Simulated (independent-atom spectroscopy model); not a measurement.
**Be₄B: electron backscattering and penetration**

Material: Be₄B, density 1.944 g/cm³ (from a cell in the Crystallography Open Database). Monte Carlo simulation with 6000 electron tracks, free-atom Dirac elastic cross sections and the Joy-Luo stopping power; no straggling, secondaries or channelling.

Input settings:

```yaml
task: "sem"
elements: ["Be", "B"]
counts: [4, 1]
density: 1.944   # g/cm^3
beam_energy: [25, 30, 50]   # keV
tilt: 0   # deg
```

Beam tilt 0° from the normal.

```
beam (keV)  backscatter coefficient  mean exit energy / beam energy  depth holding 99 % of tracks (nm)  median deposition depth (nm)  radius holding 90 % of exits (nm)
        25                     0.03                            0.53                               6900                          3600                               4500
        30                     0.02                            0.54                               9600                          5000                               6300
        50                     0.02                            0.52                              24000                         12000                              16000
```

Run: 2.0 s of CPU time on 1 thread of Intel(R) Xeon(R) Processor @ 2.60GHz (shared host), peak memory 0.87 GiB.
